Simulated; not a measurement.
# RaGe2 in the AlB2-type structure

Method: PBE with spin–orbit coupling; two-component spinors; PAW, 600 eV, Γ-centred 8×8×8 mesh, 0.05 eV Gaussian smearing. The datasets are the program's generated set soft_2.

```cif
data_structure
_symmetry_space_group_name_H-M 'P 1'
_symmetry_Int_Tables_number 1
_cell_length_a 4.5973
_cell_length_b 4.5973
_cell_length_c 5.0665
_cell_angle_alpha 90.000
_cell_angle_beta 90.000
_cell_angle_gamma 120.000
_cell_volume 92.73
loop_
_atom_site_label
_atom_site_type_symbol
_atom_site_fract_x
_atom_site_fract_y
_atom_site_fract_z
_atom_site_occupancy
Ra1 Ra 0.00000 0.00000 0.00000 1
Ge1 Ge 0.33333 0.66667 0.50000 1
Ge2 Ge 0.66667 0.33333 0.50000 1
```

The start was a prototype's sites filled with these elements, not a measured cell.

The pressure at this geometry is -0.1 GPa.

**Question.** Which orbitals carry the states at the Fermi level, and how many states are there?

**Answer.** Within 0.1 eV of it: Ge 4p 77 %, Ge 4s 20 % (shares among the projected shells). The density of states at the Fermi level is about 1.3 states/eV per cell, averaged over 0.3 eV.

Density of states (tetrahedra, averaged over 0.4 eV; states/eV per cell of 3 atoms; energy in eV from the Fermi level; projections on Löwdin-orthogonalised atomic orbitals, summed over sites):

| E | total | Ge 4p | Ge 4s | Ra 7s | Ra 6p | Ra 6s |
| --- | --- | --- | --- | --- | --- | --- |
| -5.65 | 0.38 | 0.11 | 0.26 | 0.00 | 0.00 | 0.00 |
| -5.25 | 0.28 | 0.08 | 0.20 | 0.00 | 0.00 | 0.00 |
| -4.85 | 0.24 | 0.06 | 0.17 | 0.00 | 0.00 | 0.00 |
| -4.45 | 0.20 | 0.05 | 0.15 | 0.00 | 0.00 | 0.00 |
| -4.05 | 0.14 | 0.03 | 0.10 | 0.00 | 0.00 | 0.00 |
| -3.65 | 0.30 | 0.24 | 0.03 | 0.02 | 0.00 | 0.00 |
| -3.25 | 0.89 | 0.76 | 0.03 | 0.06 | 0.02 | 0.01 |
| -2.85 | 2.53 | 2.26 | 0.03 | 0.12 | 0.06 | 0.02 |
| -2.45 | 1.02 | 0.92 | 0.02 | 0.05 | 0.02 | 0.01 |
| -2.05 | 1.35 | 1.19 | 0.01 | 0.08 | 0.04 | 0.01 |
| -1.65 | 2.21 | 1.92 | 0.02 | 0.10 | 0.08 | 0.01 |
| -1.25 | 1.76 | 1.52 | 0.02 | 0.07 | 0.05 | 0.00 |
| -0.85 | 0.98 | 0.74 | 0.12 | 0.01 | 0.02 | 0.00 |
| -0.45 | 2.98 | 2.19 | 0.32 | 0.03 | 0.05 | 0.00 |
| -0.05 | 1.47 | 0.99 | 0.23 | 0.02 | 0.02 | 0.00 |
| 0.35 | 1.47 | 0.97 | 0.22 | 0.05 | 0.02 | 0.00 |
| 0.75 | 1.75 | 1.04 | 0.16 | 0.12 | 0.01 | 0.00 |
| 1.15 | 1.01 | 0.61 | 0.11 | 0.03 | 0.01 | 0.00 |
| 1.55 | 1.47 | 0.79 | 0.13 | 0.10 | 0.01 | 0.00 |
| 1.95 | 1.35 | 0.64 | 0.07 | 0.12 | 0.00 | 0.00 |
| 2.35 | 1.61 | 0.67 | 0.12 | 0.19 | 0.01 | 0.00 |

Wall time of the runs with 3 atoms in the input: PBE single point, 21 s; PBE single point with spin-orbit coupling, 31 s. They ran on 2 threads of Intel Xeon 6975P-C (Granite Rapids). Launch command: `dft run input.yaml --threads 2 --pin off --max-ram 3072MiB --backend cpu --events-out ev --progress --plain --runs-dir out`. Each time covers all that its run computed. The hosts were shared, so the times are rough. The program was a development build.
